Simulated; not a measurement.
# Formation energy of Th3Rh (antiAuCu3 structure)

Level of theory: DFT, PBEsol, scalar-relativistic, no spin polarisation; plane waves to 420 eV with PAW datasets, 8×8×8 k-mesh, Gaussian smearing of 0.05 eV. The datasets are the program's generated set soft_2.

This is a trial structure made by placing the elements on a prototype's sites, so it needn't be the stable form.

It takes space group Pm-3m (No. 221, cubic). The conventional cell has a = 4.695 Å, b = 4.695 Å, c = 4.695 Å, α = 90.00°, β = 90.00°, γ = 90.00°. Around Th (site symmetry 4/mmm) lie 8 Th at 3.32 Å and 4 Rh at 3.32 Å. Rh (site symmetry m-3m) has 12 Th at 3.32 Å as nearest neighbours. (Neighbours are counted to 15 % beyond the shortest distance.)

The elements were computed in their standard states with the same datasets, cutoff and functional (metals past bismuth relaxed, though not below 94.5 % of their measured volumes, the rest of the way estimated from pressure and bulk modulus). Total energies depend on the potentials used, so only differences within one code and one set of settings carry meaning.

Energy of the relaxed cell (4 atoms, smearing extrapolated to zero): -45506.901 eV. Elements, in eV/atom: Th -13056.138, Rh -6338.746.

Question: What is the formation energy?

Answer: [-45506.901 − (3 × -13056.138 + 1 × -6338.746)] / 4 = 0.06 eV/atom, or 6 kJ per mole of atoms.

The value is for 0 K, without zero-point energy. A positive value means that this structure is unstable even against the elements at this level.

The calculation's cell holds 53 valence electrons, an odd number. Without magnetic order each band takes two, so one stays part-filled and the crystal must be a metal. (Only strong correlation, outside this picture, could make a Mott insulator of it.)

No spin–orbit coupling, a notable omission for heavy elements.

Cost: 5 of the runs behind this (PBEsol single point; inputs of 4 atoms) took 1.3 to 4.3 s of wall time each (median 1.5 s), on 4 threads (processor not recorded). The program was a development build.
